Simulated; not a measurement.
Property card for two-dimensional Co₂WTe₄

Co2WTe4:
```yaml
crystal:
  lattice:
    - [5.67217, 0.00000, 0.00000]
    - [0.00000, 5.67217, 0.00000]
    - [0.00000, 0.00000, 32.00000]
  atoms:
    - { symbol: W, position: [0.00000, 0.00000, 0.50000] }
    - { symbol: Co, position: [0.50000, 0.00000, 0.50000] }
    - { symbol: Co, position: [0.00000, 0.50000, 0.50000] }
    - { symbol: Te, position: [0.74099, 0.74099, 0.54820] }
    - { symbol: Te, position: [0.25901, 0.25901, 0.54820] }
    - { symbol: Te, position: [0.74099, 0.25901, 0.45180] }
    - { symbol: Te, position: [0.25901, 0.74099, 0.45180] }
```
The run is spin-polarised; directions of the spins, atom by atom: 0 ↑ ↓ 0 0 0 0.
Free-standing layer in the xy plane with vacuum along z and no interaction between images.

Method: the unnamed program at the PBE level (PAW). Lattice and atoms are relaxed at this level; other levels are named.

Structure:

```yaml
In-plane lattice: a = 5.672 Å
distance_between_the_outermost_nuclei: 3.08 Å
```

Electronic structure:

```yaml
electronic_character: metallic
work_function: 4.33 eV
```

Magnetism:

```yaml
magnetic_order: antiferromagnetic
net_moment: 0.00 μB per atom
```

Space group P-42m (Cu2WS4-type). The layer was typed in or built on a layer type; whether it exists free-standing was not checked. Symmetry was held in the PBE relaxation, as lowered by the spin order; its stability against distortions is not shown here. Spin order of the final state: antiferromagnetic, not a proven ground state. The program gave a warning on the electronic state, which may not be the lowest. No Hubbard U is applied. Scalar-relativistic: spin–orbit coupling is off unless named, which matters more the heavier the elements.

Potentials: the later of the program's two PAW sets.
